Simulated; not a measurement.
CuI:
```
CELL_PARAMETERS angstrom
      3.95764     0.00000     0.00000
      0.00000     3.95764     0.00000
      0.00000     0.00000     6.18018
ATOMIC_POSITIONS crystal
  Cu 0.00000 0.00000 0.50000
  Cu 0.50000 0.50000 0.50000
  I  0.00000 0.50000 0.77103
  I  0.50000 0.00000 0.22897
```

x, y and z are the axes in which the lattice vectors are written.

### Question
Give the high-frequency dielectric tensor and the Born effective charge tensors of the independent atoms from DFPT, DFT-LDA with PAW potentials.

### Answer

ε∞:
```
6.79  0.00  0.00
0.00  6.79  0.00
0.00  0.00  6.29
```
Z* of atom 1 (Cu), rows: field, columns: displacement, in e:
```
0.99  0.00  0.00
0.00  0.99  0.00
0.00  0.00  0.81
```
Z* of atom 3 (I), rows: field, columns: displacement, in e:
```
-0.99   0.00   0.00
 0.00  -0.99   0.00
 0.00   0.00  -0.81
```

Space group P4/nmm. A made-up cell: these elements were put on the sites of a structure type; the Crystallography Open Database copy checked does not list it. It is not the phase usual at ambient conditions (space group No. 216). The cell was relaxed with LDA under the symmetry of its start; phonons on a q-mesh show weakly imaginary modes. No spin polarisation was allowed. A crystal of weakly bound layers computed without a dispersion correction: the cell and the soft elastic constants depend strongly on that. Scalar-relativistic: spin–orbit coupling is off unless named, which matters more the heavier the elements.

Potentials: the later of the program's two PAW sets.
